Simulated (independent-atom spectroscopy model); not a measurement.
## X-ray reflectivity of Ta / CdTe / Sc / Si

Calculated: specular X-ray reflectivity by Parratt recursion with Névot-Croce roughness and Henke factors; no beam divergence or background; θ is the grazing angle of incidence, not 2θ. Photon energy 8047.8 eV; layers from the top.

```
layer  density (g/cm³)  thickness (nm)  roughness of its top (nm)
   Ta            14.48            49.7                       0.79
 CdTe             5.07            17.1                       0.64
   Sc             2.83            6.42                        0.5
   Si             2.33       substrate                       0.27
```

```csv
θ (°),log₁₀ R
0.06,-0.01
0.07,-0.01
0.08,-0.01
0.09,-0.01
0.1,-0.02
0.11,-0.02
0.12,-0.02
0.13,-0.02
0.14,-0.02
0.15,-0.02
0.16,-0.03
0.17,-0.03
0.18,-0.03
0.19,-0.03
0.2,-0.03
0.21,-0.04
0.22,-0.04
0.23,-0.04
0.24,-0.04
0.25,-0.05
0.26,-0.05
0.27,-0.05
0.28,-0.05
0.29,-0.06
0.3,-0.06
0.31,-0.06
0.32,-0.07
0.33,-0.07
0.34,-0.08
0.35,-0.08
0.36,-0.09
0.37,-0.09
0.38,-0.10
0.39,-0.11
0.4,-0.11
0.41,-0.12
0.42,-0.14
0.43,-0.15
0.44,-0.17
0.45,-0.20
0.46,-0.24
0.47,-0.31
0.48,-0.40
0.49,-0.50
0.5,-0.62
0.51,-0.73
0.52,-0.78
0.53,-0.86
0.54,-1.00
0.55,-1.09
```

The reflectivity stays below one half from 0.47° on. Away from its ends the grid shows no minima deeper than 0.02 in log₁₀ R, and log₁₀ R is -1.1 at 0.55°.
